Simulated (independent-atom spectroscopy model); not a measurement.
Calculated: angle-resolved photoelectron peak ratio of a uniform film on a substrate, with effective attenuation lengths from TPP-2M inelastic mean free paths (nominal band gaps) corrected for elastic scattering by the single-scattering albedo, Dirac-Hartree-Slater cross sections, magic-angle geometry in the dipole approximation. Angles are from the surface normal. Film Au (19.25 g/cm³) on InP (4.81 g/cm³), photon energy 9251.7 eV, peaks Au 3p3/2 (film) and In 2p3/2 (substrate).

Attenuation lengths: 4.51 nm for the film peak in the film, 3.89 nm for the substrate peak in the film and 8.48 nm in the substrate.

Task: The model is R = R∞·[1 − exp(−d/(L_f cos θ))]/exp(−d/(L_s cos θ)), with L_f and L_s the lengths of the film and substrate peaks in the film, and R∞ = 1.557 the ratio of the two bulk signals. How thick is the film?

```tsv
emission angle (°)	film/substrate ratio
0	0.382
10	0.389
20	0.410
30	0.451
40	0.521
45	0.573
50	0.644
55	0.742
```

Result: d = 0.96 nm. At normal emission 1 − exp(−d/L_f) = 0.192 and exp(−d/L_s) = 0.781, which gives R ≈ 0.382.
